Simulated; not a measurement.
YN in space group P6_3/mmc (No. 194; Y on 4f, N on 2a, N on 2d) under volume change, DFT-HSE06 with PAW potentials, shape and atoms relaxed at each volume.

| V (Å³/atom) | E − E(relaxed) (meV/atom) | P (GPa) |
|---|---|---|
| 13.385 | (withheld) | (withheld) |
| 13.826 | 30.2 | 11.54 |
| 14.267 | 7.2 | 5.33 |
| 14.709 | 0.0 | 0.00 |
| 15.150 | (withheld) | (withheld) |
| 15.591 | 24.6 | -8.49 |
| 16.033 | 52.7 | -11.85 |

Question: Fill in the missing entries.

Answer: 
- 15.150, E − E(relaxed) (meV/atom): 6.5
- 15.150, P (GPa): -4.57
- 13.385, E − E(relaxed) (meV/atom): 71.7
- 13.385, P (GPa): 18.79

Question: What does a third-order Birch–Murnaghan fit give for V₀, B₀ and B′?

Answer: V₀ = 14.71 Å³/atom, B₀ = 164 GPa, B′ = 4.1.

A made-up cell: these elements were put on the sites of a structure type; the Crystallography Open Database copy checked does not list it. COD files the formula under space group No. 225, so this cell is another polymorph or a model. Whether it is the stable phase at ambient conditions was not checked. The HSE06 relaxation kept the symmetry of its start; its stability against distortions is not shown here. The run is not spin-polarised.

Potentials: the later of the program's two PAW sets.
